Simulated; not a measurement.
The relaxed structure here is a generated cell of Ni: the first start was made by placing the elements on the sites of a structure type, and the end was not matched to a known phase here, so it may be hypothetical. Known forms of Ni include space group No. 225.

A relaxed structure of Ni. The numbers are results of r2SCAN (plane waves to 500 eV, PAW, scalar-relativistic), not measurements.

```cif
data_Ni2
_chemical_formula_sum 'Ni2'
_space_group_name_H-M_alt 'P 1'
_space_group_IT_number 1
_cell_length_a 3.55383
_cell_length_b 3.55383
_cell_length_c 3.55383
_cell_angle_alpha 60.000
_cell_angle_beta 60.000
_cell_angle_gamma 60.000
loop_
_space_group_symop_operation_xyz
  'x, y, z'
loop_
_atom_site_label
_atom_site_type_symbol
_atom_site_fract_x
_atom_site_fract_y
_atom_site_fract_z
_atom_site_occupancy
Ni1 Ni 0.75000 0.75000 0.75000 1
Ni2 Ni 0.50000 0.50000 0.50000 1
```

Question: Find the space group and the Wyckoff positions (tolerance 0.01 Å).

Answer: Space group Fd-3m, origin choice 1 (No. 227); a = 5.0259 Å, b = 5.0259 Å, c = 5.0259 Å, α = 90.00°, β = 90.00°, γ = 90.00°

```csv
atom,site,symmetry,x,y,z
Ni,8a,-43m,0.0000,0.0000,0.0000
```

This is the diamond type.

Question: Give the shortest distances between elements (the closest pairs, up to four, under 3.6 Å).

Answer: Ni–Ni 2.18 Å.

```json
{
 "volume_per_atom": "15.87 Å³",
 "density": "6.14 g/cm³",
 "band_gap": "no gap (metallic)",
 "Density of states at the Fermi level": "about 1.4 states/eV/atom (0.05 eV Fermi–Dirac broadening, 16×16×16 k-mesh)",
 "magnetic_moment": "net 0.85 μB/atom, ferromagnetic"
}
```

Spin state reached: ferromagnetic (net 0.85 μB/atom), from parallel starting moments; other spin orders were not run from this start. r2SCAN tends to overstate moments in metals.

The run could not lose the symmetry of its start: the end is stationary, and may be a saddle point rather than a minimum.

All atoms sit on sites fixed by symmetry, so only the cell could relax.
